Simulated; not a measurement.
Values for one crystal, relaxed and computed with r²SCAN in a plane-wave PAW code; other levels are named.

* **Volume per atom**: 17.82 Å³
* **Electronic character**: metallic (no gap)
* **Formation energy from the elements (no fitted shifts)**: -1.01 eV/atom
* **Density of states at the Fermi level**: 0.30 states/eV per atom (mean over ±0.08 eV)

**Question.** Which of these materials gives this?
A. Na2Au, I4/mcm (Na on 8h, Au on 4a)
B. ZnPt3, Cu3Au type
C. CeCd3, Fm-3m (Ce on 4a, Cd on 4b, Cd on 8c)
D. CePt3, Cu3Au type

**Answer.** D, CePt3, Cu3Au type

Space group Pm-3m (Cu3Au type). The workflow started from a Materials Project entry (that database holds measured and hypothetical structures alike); the Crystallography Open Database files this formula in space group No. 221, but the cells were not matched. Its standing as an ambient phase is unchecked. The r²SCAN relaxation kept the symmetry of its start; whether a distortion lowers the energy is not shown. No spin polarisation was allowed. The 4f shell is in the valence. No Hubbard U is applied. The references are the lowest solids computed at this level, not always the standard phases. Spin–orbit coupling is left out wherever it is not named.

Potentials: the later of the program's two PAW sets.
